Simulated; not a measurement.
The relaxed structure here is a generated cell of InAs: the first start was made by placing the elements on the sites of a structure type, and the end was not matched to a known phase here, so it may be hypothetical. Known forms of InAs include space group No. 216.

One stationary structure of InAs. Calculation: PBEsol (plane waves to 420 eV, PAW, scalar-relativistic).

```
CELL_PARAMETERS angstrom
      3.50808     0.00000     0.00000
      0.00000     3.50808     0.00000
      0.00000     0.00000     3.50808
ATOMIC_POSITIONS crystal
  In 0.00000 0.00000 0.00000
  As 0.50000 0.50000 0.50000
```

Task: Determine the symmetry and give the standard cell with its independent sites.

Result: Space group Pm-3m (No. 221); a = b = c = 3.5081 Å, α = β = γ = 90.00°

```
atom  site  symmetry       x       y       z
----  ----  --------  ------  ------  ------
In      1a      m-3m  0.0000  0.0000  0.0000
As      1b      m-3m  0.5000  0.5000  0.5000
```

This is the CsCl type.

Task: Give the shortest distances between elements (the closest pairs, up to four, under 3.6 Å).

Result: As–In 3.04 Å; In–In 3.51 Å; As–As 3.51 Å.

```json
{
 "volume_per_atom": "21.59 Å³",
 "band_gap": "zero (metallic)",
 "Density of states at the Fermi level": "about 0.60 states/eV/atom (0.05 eV Fermi–Dirac broadening, 13×13×13 k-mesh)"
}
```

No spin polarisation in the result.

The run could not lower the symmetry of its start; a shaken copy of this end point relaxes with PBEsol to Fm-3m (No. 225), 0.22 eV/atom lower.
